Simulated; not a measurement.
Consider the following.

SiO$_{2}$:
```xyz
6
Lattice="2.8213 0.0000 0.0000 0.0000 2.8213 0.0000 0.0000 0.0000 8.6054" Properties=species:S:1:pos:R:3 pbc="T T T"
Si     0.0000     0.0000     0.0000
Si     1.4107     1.4107     4.3027
O      0.0000     1.4107     0.8541
O      0.0000     1.4107     5.1568
O      1.4107     0.0000     3.4486
O      1.4107     0.0000     7.7513
```

This is the PBEsol-relaxed structure. x, y and z are the axes in which the lattice vectors are written.

Problem. All from PBEsol (plane waves, PAW), unless another level is named. Predict the vibrational entropy at 300 K.

Solution. 12.5 J/(K·mol of atoms).

Problem. Give the zero-point energy.

Solution. 102.4 meV/atom.

Problem. And the highest zone-centre frequency (without LO–TO term)?

Solution. 914 cm^-1.

Problem. And the elastic constants (relaxed ions, GPa)?

Solution. C11 = 378, C12 = -31.2, C13 = 13.5, C33 = 10.9, C44 = 8.8, C66 = 44.3.

Space group P4_2/nmc. A made-up cell: these elements were put on the sites of a structure type; neither database checked (COD, Materials Project) lists it. It is not the phase usual at ambient conditions (space group No. 92, 152, 154). The PBEsol relaxation kept the symmetry of its start; phonons on a q-mesh show no instability.

Potentials: the earlier of the program's two PAW sets. The files were generated under PBE; for other functionals the program regenerates the frozen cores, and for LDA and PBEsol the local potential too.
